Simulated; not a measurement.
Consider the following.

RbCl:
```cif
data_ClRb
_chemical_formula_sum 'Rb1 Cl1'
_space_group_name_H-M_alt 'P 1'
_space_group_IT_number 1
_cell_length_a 4.67714
_cell_length_b 4.67714
_cell_length_c 4.67714
_cell_angle_alpha 60.000
_cell_angle_beta 60.000
_cell_angle_gamma 60.000
loop_
_space_group_symop_operation_xyz
  'x, y, z'
loop_
_atom_site_label
_atom_site_type_symbol
_atom_site_fract_x
_atom_site_fract_y
_atom_site_fract_z
_atom_site_occupancy
Rb1 Rb 0.00000 0.00000 0.00000 1
Cl1 Cl 0.50000 0.50000 0.50000 1
```

This is the r²SCAN-relaxed structure.

### Question
All from r²SCAN in a plane-wave PAW code, unless another level is named. Predict the zero-point energy.

### Answer
17.2 meV/atom.

### Question
What about the highest zone-centre frequency (without LO–TO term)?

### Answer
117 cm⁻¹.

### Question
And the bulk modulus (Birch–Murnaghan fit)?

### Answer
16.7 GPa.

Space group Fm-3m (rock salt). The cell was relaxed with r²SCAN under the symmetry of its start; phonons on a q-mesh show no instability.

Potentials: the later of the program's two PAW sets.
